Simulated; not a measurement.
EuAl₂:
```
EuAl2
1.0
    0.00000     4.02124     4.02124
    4.02124     0.00000     4.02124
    4.02124     4.02124     0.00000
Al Eu
4 2
Cartesian
  1.00531   1.00531   1.00531
  1.00531   3.01593   3.01593
  3.01593   3.01593   1.00531
  3.01593   1.00531   3.01593
  4.02124   4.02124   4.02124
  6.03186   6.03186   6.03186
```
Starting moments (μB, in the order of the atoms Al Al Al Al Eu Eu): 0.0 0.0 0.0 0.0 7.1 7.1.

Relaxed with r²SCAN. Special points in fractions of this cell's reciprocal vectors: Γ (0.000, 0.000, 0.000); X (0.500, 0.000, 0.500); U (0.625, 0.250, 0.625); K (0.375, 0.375, 0.750); L (0.500, 0.500, 0.500); W (0.500, 0.250, 0.750).

### Question
List the band energies nearest the Fermi level at these points for DFT-r²SCAN with PAW potentials.

### Answer
In eV from the Fermi level; about four levels below and three above (degenerate sets whole), none deeper than 8.9 eV; points with the same levels are listed once.

```
k                            below                above
---  -----------------------------  -------------------
Γ ↑        -0.28 -0.28 -0.28 -0.27  1.19 3.28 3.28 3.28
X ↑        -0.36 -0.36 -0.28 -0.28  0.55 0.55 1.10 1.10
U ↑        -0.28 -0.24 -0.08 -0.04       0.38 1.22 1.33
L ↑        -0.34 -0.29 -0.21 -0.21       0.17 0.20 0.20
W ↑        -0.22 -0.22 -0.18 -0.18  0.74 0.74 1.67 1.67
Γ ↓  -1.93 -1.93 -1.93 -1.55 -1.55  1.93 4.26 4.26 4.26
X ↓        -3.52 -3.52 -2.62 -2.62  0.62 0.62 1.37 1.37
U ↓        -2.24 -1.13 -0.43 -0.26       0.80 1.46 2.60
L ↓  -3.61 -3.61 -3.03 -1.26 -1.26       0.97 0.97 1.24
W ↓        -1.15 -1.15 -0.89 -0.89  1.22 1.22 2.76 2.76
```

Space group Fd-3m (cubic Laves (MgCu2 type)). The workflow started from an entry of the Crystallography Open Database (COD). Its standing as an ambient phase is unchecked. The r²SCAN relaxation kept the symmetry of its start; its stability against distortions is not shown here. Magnetic state: ferromagnetic, which is not the lowest order found: on a coarser mesh, an antiferromagnetic order (the two Eu moments opposed) came out slightly lower in energy. The levels here hold for the ferromagnetic order only. The 4f shell is in the valence, and the state reached may lie above the lowest one. Other orbital occupations within this spin state were not tried. No Hubbard U is applied. Scalar-relativistic: spin–orbit coupling is off unless named, which matters more the heavier the elements.

Potentials: the later of the program's two PAW sets.
